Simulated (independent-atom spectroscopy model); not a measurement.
## Electron backscattering and penetration of InP

Material: InP, density 4.81 g/cm³ (nominal value). Monte Carlo simulation with 6000 electron tracks, free-atom Dirac elastic cross sections and the Joy-Luo stopping power; no straggling, secondaries or channelling.

Beam tilt 60° from the normal.

| beam (keV) | backscatter coefficient | mean exit energy / beam energy | depth holding 99 % of tracks (nm) | median deposition depth (nm) | radius holding 90 % of exits (nm) |
| --- | --- | --- | --- | --- | --- |
| 5 | 0.52 | 0.77 | 190 | 48 | 120 |
| 10 | 0.54 | 0.79 | 570 | 150 | 330 |
| 50 | 0.56 | 0.81 | 8100 | 2100 | 4700 |

Run: 1.3 s of CPU time on 1 thread of Intel(R) Xeon(R) Processor @ 2.60GHz (shared host), peak memory 0.87 GiB.
